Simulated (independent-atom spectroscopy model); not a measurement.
**OsC₃I₂O₃: ion backscattering**

Material: OsC₃I₂O₃, density 4.273 g/cm³ (from a DFT-relaxed cell). Simulated ion backscattering from a thin film (Rutherford cross sections with L'Ecuyer screening, mean atomic weights, no energy loss or resonances); ideal resolution, and atoms about as light as the ion give no peak.

Input settings:

```yaml
task: "rbs"
elements: ["Os", "C", "I", "O"]
counts: [1, 3, 2, 3]
density: 4.273   # g/cm^3
ion: "Li"
ion_energy: 3.0   # MeV
scattering_angle: 120   # deg
```

Conditions: 3 MeV ⁷Li ions, scattering angle 120°.

```
energy (keV)  assignment  relative intensity  kinematic factor  cross section (b/sr)
         389           C                 1.2            0.1297                0.0505
         722           O                 2.6            0.2407                 0.115
        2541           I                97.7            0.8470                  6.38
        2686          Os               100.0            0.8952                  13.1
```
